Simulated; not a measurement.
**SiP₂ and its competing phases**

All numbers below come from DFT PBE, scalar-relativistic, plane waves, PAW. Settings: cutoff 420 eV, Γ-centred meshes spaced at most about 0.3 Å⁻¹, and about 0.25 Å⁻¹ or finer for metals (2π included), Gaussian smearing. No spin polarisation.

Energies over the elements count from the elements' standard structures at the same level, with no fitted energy shifts. The references include black phosphorus.

Temperature and zero-point effects are left out. No dispersion correction is applied, so the spacing and binding between layers, chains or molecules are poorly described (Pbam), and this can change margins and order among such cells. The reference form of P is held partly by dispersion forces, which this level lacks.

The competitors are the elements and 2 reference phases of this chemical system (from databases or known types: SiP, SiP2), relaxed at the same level; other known phases may be missing.

The candidate was reached from: random cell.

```cif
data_structure
_symmetry_space_group_name_H-M 'P 1'
_symmetry_Int_Tables_number 1
_cell_length_a 2.4907
_cell_length_b 2.4907
_cell_length_c 7.4216
_cell_angle_alpha 90.000
_cell_angle_beta 90.000
_cell_angle_gamma 90.000
_cell_volume 46.04
loop_
_atom_site_label
_atom_site_type_symbol
_atom_site_fract_x
_atom_site_fract_y
_atom_site_fract_z
_atom_site_occupancy
Si1 Si 0.50000 0.50000 0.50000 1
P1 P 0.50000 0.50000 0.16563 1
P2 P 0.50000 0.50000 0.83437 1
```

Question: Where does it stand against these competitors?

Answer: Not the lowest form: another structure of the same formula lies lower. Its formation energy is 0.171 eV/atom. The lowest competing phase at this composition is this:

```json
{"phase": "SiP2", "space group": "Pbam (No. 55)", "source": "Materials Project", "share of atoms": "1.0000", "ΔE_f (eV/atom)": "-0.151"}
```

The candidate lies 0.32 eV/atom above this phase. The candidate matches no cell in the subsets of the Crystallography Open Database and the Materials Project at hand. A phase this far over the hull is unlikely to be made. The Crystallography Open Database lists this formula in another space group (No. 205). 
